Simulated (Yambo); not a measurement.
InGaP2 (space group R3m, No. 160); a = 6.9518 Å, b = 6.9518 Å, c = 6.9518 Å, α = 33.46°, β = 33.46°, γ = 33.46°. With the G0W0 scissor the direct gap on the mesh is 1.49 eV. Axes are Cartesian, with cell vectors (Å) (2.00, 1.16, 6.56), (-2.00, 1.16, 6.56), (0.00, -2.31, 6.56).

Q: Does this run resolve the lowest exciton, and if so, what are its energy and binding? (Yambo, PBE bands; 6×6×6 mesh, 5 valence and 7 conduction bands, static screening with 53 bands and a 4 Ry block, scissor 0.76 eV, Tamm-Dancoff.)

A: No. The lowest state covers only about 1 of the 216 k points, so the mesh doesn't resolve it: its energy and its distance from the direct gap are mesh artefacts. An extended exciton needs a far denser mesh. The scissor comes from a G0W0 run whose convergence isn't established. Spin-orbit splittings are left out.

Bands and orbitals come from the standard potentials; the scissor and the G0W0 gaps come from a run at the same geometry on the stringent ones, which hold whole semicore shells in the valence.

Geometry relaxed with PBEsol.

The structure is a Materials Project entry; no match was found in the copy of COD used, and its stability was not checked.
